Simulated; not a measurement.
EuAgSb:
```cif
data_Ag2Eu2Sb2
_chemical_formula_sum 'Sb2 Eu2 Ag2'
_space_group_name_H-M_alt 'P 1'
_space_group_IT_number 1
_cell_length_a 4.76204
_cell_length_b 4.76204
_cell_length_c 8.27883
_cell_angle_alpha 90.000
_cell_angle_beta 90.000
_cell_angle_gamma 120.000
loop_
_space_group_symop_operation_xyz
  'x, y, z'
loop_
_atom_site_label
_atom_site_type_symbol
_atom_site_fract_x
_atom_site_fract_y
_atom_site_fract_z
_atom_site_occupancy
Sb1 Sb 0.33333 0.66667 0.25000 1
Sb2 Sb 0.66667 0.33333 0.75000 1
Eu1 Eu 0.00000 0.00000 0.00000 1
Eu2 Eu 0.00000 0.00000 0.50000 1
Ag1 Ag 0.33333 0.66667 0.75000 1
Ag2 Ag 0.66667 0.33333 0.25000 1
```
Starting moments (μB, in the order of the atoms Sb Sb Eu Eu Ag Ag): -0.1 -0.1 7.1 7.1 0.0 0.0.

Relaxed with r²SCAN.

Question: Which orbitals make up the states near the Fermi level in DFT-r²SCAN with PAW potentials?

Answer: Within 0.5 eV of the Fermi level: Eu 4f 93 %. Projections are on Löwdin-orthogonalised atomic valence shells; empty p or d shells of many metals are not among them.

Question: Tabulate the density of states.

Answer: States/eV per cell of 6 atoms, in 0.25 eV bins, energy from the Fermi level.

```csv
E (eV),total,Ag 4d,Eu 4f,Eu 5d
-7.85,0.00,0.00,0.00,0.00
-7.60,0.00,0.00,0.00,0.00
-7.35,0.00,0.00,0.00,0.00
-7.10,0.00,0.00,0.00,0.00
-6.85,0.00,0.00,0.00,0.00
-6.60,0.00,0.00,0.00,0.00
-6.35,0.00,0.00,0.00,0.00
-6.10,10.24,7.92,0.01,0.28
-5.85,13.55,10.59,0.02,0.35
-5.60,23.00,20.85,0.02,0.35
-5.35,22.91,22.08,0.03,0.30
-5.10,10.01,9.08,0.01,0.13
-4.85,0.29,0.26,0.00,0.00
-4.60,1.06,0.43,0.00,0.19
-4.35,3.79,1.12,0.01,0.63
-4.10,2.96,0.70,0.01,0.44
-3.85,2.19,0.44,0.01,0.34
-3.60,2.22,0.38,0.01,0.35
-3.35,2.16,0.33,0.02,0.31
-3.10,2.05,0.24,0.02,0.29
-2.85,3.02,0.27,0.03,0.44
-2.60,4.09,0.33,0.05,0.75
-2.35,3.76,0.32,0.07,0.67
-2.10,3.98,0.35,0.09,0.64
-1.85,4.67,0.42,0.12,0.89
-1.60,6.77,0.60,0.23,1.45
-1.35,3.41,0.29,0.17,0.69
-1.10,1.20,0.11,0.12,0.22
-0.85,0.43,0.04,0.07,0.07
-0.60,0.18,0.02,0.02,0.02
-0.35,54.34,0.12,53.02,0.59
-0.10,1.74,0.02,1.33,0.19
0.15,0.67,0.02,0.12,0.37
0.40,1.83,0.05,0.10,1.26
0.65,3.17,0.06,0.11,2.24
0.90,3.43,0.06,0.07,2.30
1.15,3.75,0.07,0.06,2.44
1.40,2.26,0.05,0.04,1.37
1.65,2.71,0.07,0.05,1.55
1.90,3.33,0.08,0.05,1.61
2.15,4.51,0.10,0.08,2.15
2.40,4.65,0.09,0.09,2.30
2.65,4.46,0.07,0.09,2.45
2.90,5.22,0.07,0.10,2.95
3.15,5.84,0.07,0.10,3.73
3.40,5.12,0.05,0.12,3.18
3.65,5.34,0.05,0.16,3.35
3.90,6.18,0.05,0.19,3.81
4.15,5.24,0.04,0.19,3.11
```

Space group P6_3/mmc. The workflow started from an entry of the Crystallography Open Database (COD). Its standing as an ambient phase is unchecked. Symmetry was held in the r²SCAN relaxation; its stability against distortions is not shown here. Magnetic state: ferromagnetic, the only order run, not a proven ground state. The 4f shell is in the valence, and the state reached may lie above the lowest one. Other orbital occupations within this spin state were not tried. No Hubbard U is applied. Scalar-relativistic: spin–orbit coupling is off unless named, which matters more the heavier the elements.

Potentials: the later of the program's two PAW sets.
